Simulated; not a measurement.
## ZrRu, first-principles data

ZrRu:
```xyz
2
Lattice="0.0000 2.6781 2.6781 2.6781 0.0000 2.6781 2.6781 2.6781 0.0000" Properties=species:S:1:pos:R:3 pbc="T T T"
Ru     0.0000     0.0000     0.0000
Zr     2.6781     2.6781     2.6781
```

Space group Fm-3m (No. 225), rock salt; conventional cell a = 5.3562 Å, b = 5.3562 Å, c = 5.3562 Å, α = 90.00°, β = 90.00°, γ = 90.00°.

Method: DFT-PBE with PAW potentials. The cell and atoms are relaxed at this level. Other levels are named where they apply.

### Cell and energy

- Volume per atom: 19.21 Å³
- Density: 8.31 g/cm³
- Formation energy from the elements (no fitted shifts): 0.046 eV/atom

### Electronic structure

- Electronic character = metallic (no gap)
- Density of states at the Fermi level = 0.11 states/eV per atom (mean over ±0.08 eV)
- Gap with spin–orbit coupling = about 0.10 eV on the mesh and path

### Mechanics

* **Bulk modulus (Birch–Murnaghan fit)**: 140 GPa
* **Pressure derivative B′**: 4.2

The start of the workflow was typed in or built on a structure type; neither database checked (COD, Materials Project) lists it. COD files the formula under space group No. 221. This rock-salt cell is hypothetical: its positive formation energy puts it above the separate elements, so it is not the stable phase at this level. The cell was relaxed with PBE under the symmetry of its start; its stability against distortions is not shown here. The run is not spin-polarised. The references are the lowest solids computed at this level, not always the standard phases. Scalar-relativistic: spin–orbit coupling is off unless named, which matters more the heavier the elements.

Potentials: the later of the program's two PAW sets.
